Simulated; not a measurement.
V$_{2}$NTe$_{2}$:
```xyz
5
Lattice="3.2591 0.0000 0.0000 -1.6296 2.8225 0.0000 0.0000 0.0000 38.0000" Properties=species:S:1:pos:R:3 pbc="T T F"
Te     0.0000     1.8817    16.0653
V      1.6296     0.9408    18.0762
N      0.0000     0.0000    19.0000
V      0.0000     1.8817    19.9238
Te     1.6296     0.9408    21.9347
```
The layer is periodic in x and y and isolated along z.

Relaxed with PBE. Special points in fractions of this cell's reciprocal vectors: Γ (0.000, 0.000, 0.000); M (0.500, 0.000, 0.000); K (0.333, 0.333, 0.000).

**Question.** List the band energies nearest the Fermi level at these points for plane-wave PAW PBE.

**Answer.** In eV from the Fermi level; about four levels below and three above (degenerate sets whole), none deeper than 8.9 eV; points with the same levels are listed once.

| k | below | above |
|---|---|---|
| Γ | -1.41 -1.41 -0.14 -0.14 | 0.35 1.04 1.04 |
| M | -2.69 -2.15 -0.93 -0.81 | 0.38 0.49 0.77 |
| K | -2.87 -2.87 -0.71 -0.36 -0.36 | 0.98 1.15 1.15 |

Space group P-3m1 (M2XT2 MXene (fcc sites)-type). The layer was typed in or built on a layer type; whether it exists free-standing was not checked. The cell was relaxed with PBE under the symmetry of its start; its stability against distortions is not shown here. The workflow began spin-polarised and lost its moments. Scalar-relativistic: spin–orbit coupling is off unless named, which matters more the heavier the elements.

Potentials: the later of the program's two PAW sets.
